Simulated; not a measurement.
**ZnAgF3 squeezed and stretched**

A database entry relaxed whole under r2SCAN (Pm-3m):

```
Zn Ag F
1.0
     3.98579    0.00000    0.00000
     0.00000    3.98579    0.00000
     0.00000    0.00000    3.98579
Zn Ag F
1 1 3
Direct
  0.50000 0.50000 0.50000
  0.00000 0.00000 0.00000
  0.50000 0.50000 0.00000
  0.00000 0.50000 0.50000
  0.50000 0.00000 0.50000
```

The cell was scaled uniformly, its shape held, and the atoms relaxed at each volume with plane-wave PAW DFT (r2SCAN, 500 eV, 8×8×8 Γ-centred mesh, fermi-dirac occupations of width 0.020 eV; no spin, no spin-orbit coupling). One row is withheld.

| volume (Å³/atom) | energy over the lowest (meV/atom) | pressure (GPa) | gap over mesh and path (eV) |
| --- | --- | --- | --- |
| 11.904 | 15.8 | 7.07 | 1.873 |
| 12.157 | 6.8 | 4.44 | 1.931 |
| 12.411 | 1.6 | 2.10 | 1.986 |
| 12.664 | 0.0 | 0.01 | 2.038 |
| 12.917 | ? | ? | ? |
| 13.171 | 5.8 | -3.52 | 2.134 |
| 13.424 | 12.5 | -5.00 | 2.178 |

Q: Fit the pressures of the other rows to the third-order Birch-Murnaghan form.

A: With f = [(V₀/V)^(2/3) − 1]/2 and P = 3B₀f(1 + 2f)^(5/2)[1 + 3(B₀′ − 4)f/2], least squares gives V₀ = 12.67 Å³ an atom, B₀ = 98.5 GPa and B₀′ = 4.7; the rows miss the fit by less than 0.01 GPa. The slope of the energies differs from these pressures by less than 0.05 GPa.

Q: How does the gap move with volume?

A: A parabola in ln(V/V₀) through the other rows has the slope dE_g/d ln V = +2.5 eV at V₀, so by B₀ the gap moves by -26 meV a GPa: it narrows under pressure.

Q: What does the withheld row hold?

A: The fit gives -1.85 GPa at 12.917 Å³; the run gave -1.85 GPa and 1.5 meV an atom. Its gap is 2.087 eV, against 2.087 eV from the parabola.

Caveats: the shape of the cell was held; 0 K, fixed nuclei; the symmetry was kept, and this need not be the phase that is stable at 0 K; one mesh for all volumes; r2SCAN gaps lie as a rule under measured ones; the slope of the gap can be off by tens of per cent, more where shallow d levels or spin-orbit coupling act on the edges; the relaxed cell lies far from the entry, by an error of the functional or of the entry; pressure is positive in compression.

Time and hardware: 8 timed runs behind this (inputs of 5 atoms) took 15 to 29 s of wall time each (median 15 s), on 2 threads of Arm Neoverse V1. Launch command: `dft run input.yaml --threads 2 --pin off --max-ram 5632MiB --backend cpu --events-out ev --progress --plain --runs-dir out`. The hosts were shared with other jobs. The program was a development build.
